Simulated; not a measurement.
**Screening candidate structures of Sc₇As**

The calculation used DFT PBE, scalar-relativistic, plane waves, PAW. Each cell gets a short relaxation within its symmetry: 420 eV, a coarse mesh through Γ, smearing of 0.2 eV, at most 16 steps to 0.08 eV/Å and 0.8 GPa. No spin polarisation. Energies are free energies per atom, good to about 0.1 eV/atom between metallic cells, end volumes are rough, and groups of ends are read at 0.1 Å.

The candidates are structure types from databases with the species swapped, cells proposed by chemical analogy and random cells on Wyckoff sites, with guessed sizes.

```tsv
#	made from	sites	V start (Å³/atom)
1	random sites (P-62m)	Sc 6k, 1a; As 1b	21.0
2	random sites (Fm-3m)	Sc 24e, 4b; As 4a	20.1
3	proposed by analogy (Im-3m)	Sc 6b, 8c; As 2a	21.0
4	proposed by analogy (P-6m2)	Sc 2i, 1d, 2h, 2i; As 1a	22.4
5	random sites (P6/mmm)	Sc 2c, 4h, 1a; As 1b	19.8
6	random sites (P6/mmm)	Sc 3f, 2c, 2d; As 1b	23.1
7	proposed by analogy (Fm-3m)	Sc 4b, 24d; As 4a	20.9
8	random sites (P6/mmm)	Sc 3g, 3f, 1b; As 1a	19.5
9	Mg7Cu cell (P-6m2)	Sc 3j, 3k, 1b; As 1e	24.2
10	random sites (F-43m)	Sc 24f, 4c; As 4d	22.7
11	proposed by analogy (P-3m1)	Sc 2d, 1b, 2d, 2d; As 1a	22.0
12	YMg7 cell (P-6m2)	Sc 3j, 3k, 1f; As 1a	25.5
13	Mg7Cd cell (P-6m2)	Sc 3k, 3j, 1e; As 1b	23.3
14	random sites (P4mm)	Sc 4d, 2c, 1b; As 1a	21.1
15	random sites (Fm-3m)	Sc 24e, 4a; As 4b	20.4
16	random sites (P6/mmm)	Sc 2e, 2c, 2d, 1a; As 1b	23.4
17	random sites (P6/mmm)	Sc 6l, 1a; As 1b	22.5
18	Si7Ge cell (P-43m)	Sc 4e, 3c; As 1a	24.9
19	random sites (P6/mmm)	Sc 4h, 2c, 1b; As 1a	22.1
20	random sites (Pm-3m)	Sc 6e, 1b; As 1a	21.7
21	random sites (Im-3m)	Sc 8c, 6b; As 2a	22.5
22	random sites (R-3)	Sc 18f, 3a; As 3b	22.3
23	random sites (P4/mmm)	Sc 1b, 4i, 2e; As 1d	19.6
24	random sites (I4/mmm)	Sc 8i, 4d, 2a; As 2b	22.3
25	MgPt7 cell (Fm-3m)	Sc 24d, 4b; As 4a	18.0
26	proposed by analogy (P-6m2)	Sc 3j, 3k, 1f; As 1a	21.0
27	proposed by analogy (P4/mmm)	Sc 4i, 1b, 1c, 1d; As 1a	21.0
28	random sites (P6/mmm)	Sc 4h, 3g; As 1a	23.6
29	random sites (P6/mmm)	Sc 1a, 6k; As 1b	23.1
```

**Question.** Which candidates end lowest after the short relaxation, and how do the others rank?

**Answer.** The lowest end has space group P4/mmm (No. 123) and 22.6 Å³/atom; only candidate 27 reaches it. The lowest start before relaxing, candidate 13, ends close behind. 6 other ends lie within 0.1 eV/atom of it, so the top isn't resolved yet.

```tsv
#	E start (eV/atom)	E end (eV/atom)	end group	V end (Å³/atom)	finished	same end as
27	0.04	0.00	P4/mmm	22.6	yes	-
4	0.08	0.00	P-6m2	24.0	yes	-
11	0.11	0.01	P-3m1	24.6	yes	-
12	0.08	0.01	P-6m2	22.7	yes	-
13	0.02	0.01	P-6m2	22.7	yes	12
9	0.03	0.01	P-6m2	22.7	yes	12
26	0.04	0.01	P-6m2	22.8	yes	12
14	1.45	0.04	P4/mmm	22.5	yes	-
7	0.06	0.04	Fm-3m	22.7	yes	-
10	0.70	0.04	Fm-3m	22.8	yes	7
25	0.27	0.04	Fm-3m	22.6	yes	7
3	0.10	0.07	Im-3m	22.9	yes	-
21	0.07	0.07	Im-3m	23.0	yes	3
22	1.41	0.25	R-3	25.8	yes	-
8	0.51	0.35	P6/mmm	23.5	yes	-
19	0.82	0.54	P6/mmm	25.1	yes	-
5	1.03	0.58	P6/mmm	24.1	yes	-
16	1.80	0.67	P6/mmm	28.1	yes	-
23	1.78	0.92	P4/mmm	28.6	yes	-
28	1.28	0.92	P6/mmm	27.7	yes	-
1	3.20	0.94	P6/mmm	33.8	yes	-
15	4.70	1.06	Fm-3m	35.6	yes	-
2	3.76	1.06	Fm-3m	35.5	yes	15
17	3.43	1.12	P6/mmm	35.9	yes	-
29	4.28	1.32	P6/mmm	41.1	yes	-
24	2.77	1.39	I4/mmm	36.8	yes	-
18	1.79	1.45	P-43m	36.6	yes	-
20	7.31	1.98	Pm-3m	61.0	stopped early	-
6	2.86	2.23	P6/mmm	44.6	yes	-
```

Energies count from the lowest end; groups are read at 0.1 Å. Cells stopped early, at the step cap or the time limit, are upper bounds. Ends are matched loosely, so a merged end can be a slightly distorted copy, and ends listed apart can be strained forms of one structure.

A magnetic state wasn't ruled out in cells without spin, among them P4/mmm, P-6m2 at 24.0 Å³/atom, P-3m1, P-6m2 at 22.7 Å³/atom. The runs shown took about 31 CPU minutes on Intel(R) Xeon(R) Processor @ 2.70GHz, a shared host. Some structure types and database cells were kept out of the candidates from the start, so a known form may be missing.
